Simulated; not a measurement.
The relaxed structure here is a generated cell of Mg: the first start was made by placing the elements on the sites of a structure type, and the end was not matched to a known phase here, so it may be hypothetical. Known forms of Mg include space group No. 194.

One stationary structure of Mg. Level of theory: PBEsol (plane waves to 420 eV, PAW, scalar-relativistic).

```cif
data_Mg2
_chemical_formula_sum 'Mg2'
_space_group_name_H-M_alt 'P 1'
_space_group_IT_number 1
_cell_length_a 4.79570
_cell_length_b 4.79570
_cell_length_c 4.79570
_cell_angle_alpha 60.000
_cell_angle_beta 60.000
_cell_angle_gamma 60.000
loop_
_space_group_symop_operation_xyz
  'x, y, z'
loop_
_atom_site_label
_atom_site_type_symbol
_atom_site_fract_x
_atom_site_fract_y
_atom_site_fract_z
_atom_site_occupancy
Mg1 Mg 0.75000 0.75000 0.75000 1
Mg2 Mg 0.50000 0.50000 0.50000 1
```

### Question
Find the space group and the Wyckoff positions (tolerance 0.01 Å).

### Answer
Space group Fd-3m, origin choice 1 (No. 227); a = 6.782 Å, b = 6.782 Å, c = 6.782 Å, α = 90.00°, β = 90.00°, γ = 90.00°

```tsv
atom	site	symmetry	x	y	z
Mg	8a	-43m	0.0000	0.0000	0.0000
```

This is the diamond type.

### Question
Give the shortest distances between elements (the closest pairs, up to four, under 3.6 Å).

### Answer
Mg–Mg 2.94 Å.

* **Volume per atom**: 39.00 Å³
* **Band gap**: no gap (metallic)
* **Density of states at the Fermi level**: about 0.89 states/eV/atom (0.05 eV Fermi–Dirac broadening, 12×12×12 k-mesh)

No spin polarisation in the result.

The run could not lose the symmetry of its start, so the end can be a saddle point.

All atoms sit on sites fixed by symmetry, so only the cell could relax.
